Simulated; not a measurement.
SiGe (NiAs type, P6_3/mmc) at seven volumes, the unnamed program at the r²SCAN level (PAW), shape and atoms relaxed at each. One row is withheld.

| V (Å³/atom) | P (GPa) |
|---|---|
| 16.382 | 8.73 |
| 16.922 | 5.81 |
| 17.462 | 2.63 |
| 18.002 | 0.00 |
| 18.542 | ? |
| 19.082 | -4.15 |
| 19.622 | -5.76 |

Fit the shown pressures and predict the withheld one.

P = (3/2)B₀(x^(7/2) − x^(5/2))[1 + (3/4)(B′ − 4)(x − 1)] with x = (V₀/V)^(2/3). Least squares on the six rows gives V₀ = 18.028 Å³/atom, B₀ = 79.2 GPa, B′ = 3.27. At V = 18.542, x = 0.9814 and P = -2.13 GPa. The run itself gave -2.24 GPa.

The seven cells do not form one smooth series. From 16.922 to 16.382 Å³/atom, a shrinks from 3.574 to 3.468 Å but c grows from 6.118 to 6.292 Å, while over the other volumes c shrinks on compression. The pressure at the smallest volume therefore belongs to a differently shaped cell, and a single equation of state through all rows is skewed by it: B₀ and B′ above are fit parameters, not reliable properties of the cell near zero pressure.

The cell is a constructed one: a structure type filled with these elements; neither database checked (COD, Materials Project) lists it. Whether it is the stable phase at ambient conditions was not checked. The r²SCAN relaxation kept the symmetry of its start; whether a distortion lowers the energy is not shown.

Potentials: the earlier of the program's two PAW sets.
